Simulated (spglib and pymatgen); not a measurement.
This cell was written in a non-standard basis with a shifted origin.

```xyz
12
Lattice="-10.3739 3.4749 -3.7929 0.0000 3.4749 3.7929 10.3739 0.0000 3.7929" Properties=species:S:1:pos:R:3 pbc="T T T"
O      2.3790     4.4156     3.3278
O      2.9289     2.6782     1.3560
O     -0.2961     0.9407     0.0710
O      8.1158     2.6782     5.2243
O      4.8909     0.9407     2.7165
O      0.4170     2.6782     1.9674
O      5.6040     2.6782     4.6129
O      7.5660     0.9407     3.2525
Zr    -3.7701     4.4156     1.3935
Zr    -1.2959     6.1531     3.2904
Zr     1.4169     0.9407     1.3939
Zr     3.8910     2.6782     3.2900
```

Problem. Determine the space group and list the independent atoms.

Solution. Orthorhombic, point group mmm, Pearson symbol oP12; the primitive cell holds 12 atoms. Sites, in one of the equivalent choices of origin:

Space group Pnma (No. 62); a = 10.3739 Å, b = 3.4749 Å, c = 3.7929 Å, α = β = γ = 90.00°

```json
[
 {"atom": "Zr", "site": "4c", "symmetry": ".m.", "x": "0.1192", "y": "0.2500", "z": "0.2500"},
 {"atom": "O", "site": "4c", "symmetry": ".m.", "x": "0.2156", "y": "0.7500", "z": "0.4013"},
 {"atom": "O", "site": "4c", "symmetry": ".m.", "x": "0.0265", "y": "0.2500", "z": "0.7599"}
]
```

Coordinates from mp-755759 of the Materials Project (computed, not measured). Analysis: spglib and pymatgen, 0.01 Å.
